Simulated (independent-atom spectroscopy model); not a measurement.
Photoelectron survey of TlS

Material: TlS, density 7.62 g/cm³ (from a cell in the Crystallography Open Database). Simulated survey. Each area is atoms × Dirac-Hartree-Slater cross section × dipole angular factor (unpolarised light) × TPP-2M mean free path, with flat transmission and tabulated elemental binding energies, so there are no chemical shifts. The TPP-2M gap parameter is set to 0, which shortens the paths if the solid is an insulator. Listed are full shells bound by more than 14 eV, with kinetic energy above 150 eV and area above 1 % of the strongest (a doublet is listed only if both partners pass the cuts on binding and kinetic energy, and then whole if its stronger partner passes 1 %); Auger lines and the 2s levels of N, O and F are left out, and shallow levels are bands in real solids.

Input settings:

```yaml
task: "xps"
elements: ["Tl", "S"]
counts: [1, 1]
density: 7.62   # g/cm^3
photon_energy: 1486.7   # eV
source_analyser_angle: 54.7   # deg
valence_electrons: 9
tpp_gap_parameter: 0.0   # eV
```

Conditions: photon energy 1486.7 eV, 54.7° between source and analyser.

| binding energy (eV) | assignment | relative intensity |
| --- | --- | --- |
| 73.5 | Tl 5p3/2 | 11.1 |
| 94.6 | Tl 5p1/2 | 4.4 |
| 117.8 | Tl 4f7/2 | 100.0 |
| 122.2 | Tl 4f5/2 | 78.4 |
| 136.0 | Tl 5s | 4.5 |
| 162.5 | S 2p3/2 | 9.3 |
| 163.6 | S 2p1/2 | 4.8 |
| 230.9 | S 2s | 11.7 |
| 385.0 | Tl 4d5/2 | 93.0 |
| 405.7 | Tl 4d3/2 | 62.5 |
| 609.5 | Tl 4p3/2 | 39.0 |
| 720.5 | Tl 4p1/2 | 12.1 |
| 846.2 | Tl 4s | 9.9 |

**Question.** How do the shares of the listed intensity compare with the atomic fractions?

**Answer.** Tl: 94.2 % of the intensity, 50.0 % of the atoms; S: 5.8 % of the intensity, 50.0 % of the atoms. Subshell cross sections and mean free paths differ from peak to peak.
